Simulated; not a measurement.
**IrRh3: distorted cells**

These are results of DFT PBE, scalar-relativistic, plane waves, PAW, not measurements.

Settings: cutoff 420 eV, Γ-centred mesh 14×14×14 on the computed 4-atom cell, Gaussian smearing of 0.10 eV; no spin polarisation.

Reference cell:

```yaml
crystal:
  lattice:
    - [-1.90678, 1.90678, 3.81949]
    - [1.90678, -1.90678, 3.81949]
    - [1.90678, 1.90678, -3.81949]
  atoms:
    - { symbol: Ir, position: [0.00000, 0.00000, 0.00000] }
    - { symbol: Rh, position: [0.75000, 0.25000, 0.50000] }
    - { symbol: Rh, position: [0.25000, 0.75000, 0.50000] }
    - { symbol: Rh, position: [0.50000, 0.50000, 0.00000] }
```

Each variant moves atoms of this cell by the vectors given, if any (Å), and then applies a symmetric strain (tensor components, Cartesian axes). The reference cell isn't relaxed at this level. Energies are per atom at zero smearing, counted from the lowest variant. Pressure is positive in compression.

1. strain (xx yy zz yz xz xy, %) 1.13 1.13 -0.37 0.00 0.00 -0.80; moves: Ir1 (0.024, 0.024, 0.000); Rh2 (-0.041, -0.041, 0.000); Rh3 (-0.041, -0.041, 0.000); Rh4 (0.058, 0.058, 0.000)
2. strain (xx yy zz yz xz xy, %) 0.70 0.70 6.71 0.00 0.00 0.00
3. strain (xx yy zz yz xz xy, %) 1.11 1.11 -4.89 0.00 0.00 0.00

| result | ΔE (meV/atom) | P (GPa) | largest force (eV/Å) |
| --- | --- | --- | --- |
| A | 27.7 | 15.08 | 0.00 |
| B | 0.0 | 0.83 | 1.19 |
| C | 39.3 | -14.16 | 0.00 |

(1) Which variant gave which result?

Spin–orbit coupling is left out, which can shift energies with elements as heavy as these.

Answers

(1) A is 3, B is 1, C is 2. The pressure falls as the cell grows: from the smallest volume to the largest the variants are 3, 1, 2.

Cost: 3 timed runs behind this (PBE single point; inputs of 4 atoms) needed 42 s to 3.2 min of wall time each, on one thread (processor not recorded). The program was a development build.
